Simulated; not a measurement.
Q: Each is relaxed and computed with r²SCAN (plane waves, PAW). Which is the only metal?
(A) SnSe, Pnma (Sn on 4c, Se on 4c)
(B) TaAsO5, Pnma (Pearson symbol oP28)
(C) SiC, 6H polytype
(D) TaSiPt, Pnma (Ta on 4c, Si on 4c, Pt on 4c)

A: D, TaSiPt, Pnma (Ta on 4c, Si on 4c, Pt on 4c). TaSiPt: metal; TaAsO5: gap 3.71 eV (direct); SnSe: gap 1.01 eV (indirect); SiC: gap 2.38 eV (indirect). Standing as an ambient phase not checked: TaSiPt, Pnma (Ta on 4c, Si on 4c, Pt on 4c); TaAsO5, Pnma (Pearson symbol oP28). Weakly bound layers, chains or molecules computed without a dispersion correction, so cells and soft constants are ill determined: SnSe, Pnma (Sn on 4c, Se on 4c). All cells were relaxed under the symmetry of their starts (and spin orders); stability against distortions was not tested throughout. Rows with no word on spin ran without spin polarisation. Scalar-relativistic: spin–orbit coupling is off unless named, which matters more the heavier the elements.

Potentials: the earlier of the program's two PAW sets. The files were generated under PBE; for other functionals the program regenerates the frozen cores, and for LDA and PBEsol the local potential too.
